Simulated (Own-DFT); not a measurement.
# Across the composition range of diamond-structure SiGe

Calculated results; nothing here was measured. The program, named Own-DFT, is a retired in-house plane-wave density functional code that no person has reviewed. Each row is one single-point run on a periodic cell that was not relaxed, without spin or spin-orbit coupling.

Settings of every run: PBE; PseudoDojo norm-conserving scalar-relativistic files; cutoff 42 hartree; 5 x 5 x 5 k mesh centred on Gamma; Fermi-Dirac smearing of 0.1 eV.

Known limits, some of them of some rows only: forces on such cells failed a check on a denser k mesh; forces on such cells moved up to 12 meV/angstrom on a denser k mesh; forces on such cells passed a denser k mesh, each cell not checked; stress not checked against mesh or cutoff.

Each cell has 16 atoms, with Ge and Si placed at random on their shared sites; x is the share of Ge. Lattice constants follow the straight line between measured values of the end members, and atoms start on the ideal sites of that lattice. Every atom was also moved at random, by a Gaussian of width 0.03 Å on each axis. u is the rms move along one axis. dE is the free energy for each Ge or Si site above the straight-line part, a + b x, of the fit below.

```
    x     cell   u (Å)  volume (Å³/atom)  P (GPa)  dE (meV/site)
0.125  Ge2Si14  0.0240            20.340     2.21            7.4
0.125  Ge2Si14  0.0282            20.340     2.19            8.2
0.125  Ge2Si14  0.0293            20.340     2.21            8.0
0.125  Ge2Si14  0.0295            20.340     2.16            4.4
0.250  Ge4Si12  0.0291            20.659        ?              ?
0.500   Ge8Si8  0.0290            21.306     2.84           23.6
0.500   Ge8Si8  0.0283            21.306     2.75           17.2
0.500   Ge8Si8  0.0292            21.306     2.66           12.3
0.500   Ge8Si8  0.0273            21.306     2.75           18.2
0.750  Ge12Si4  0.0284            21.966     3.32           12.6
0.750  Ge12Si4  0.0279            21.966     3.36           18.6
0.750  Ge12Si4  0.0303            21.966     3.29           12.7
0.750  Ge12Si4  0.0288            21.966     3.31           11.6
0.875  Ge14Si2  0.0305            22.302     3.67            7.2
0.875  Ge14Si2  0.0299            22.302     3.73           10.0
0.875  Ge14Si2  0.0252            22.302     3.60            1.9
0.875  Ge14Si2  0.0338            22.302     3.76           13.2
```

## Worked fit

Fit E = a + b x + W x (1 - x) + k (u² - 0.03²) to the rows shown. It gives W = 76 ± 15 meV/site and k = 11 ± 8 eV/Å², with a scatter of 3.5 meV/site. Part of W is bond strain that relaxing the atoms would remove. The pressures follow P = 2.10 + 0.60 x + 1.39 x² GPa, with a scatter of 0.05.

## Withheld member

Question: what pressure and dE should the cell at x = 0.250 give?

The fits give 2.3 GPa and 14 meV/site. The calculation gave 2.33 GPa and 13.9 meV/site.
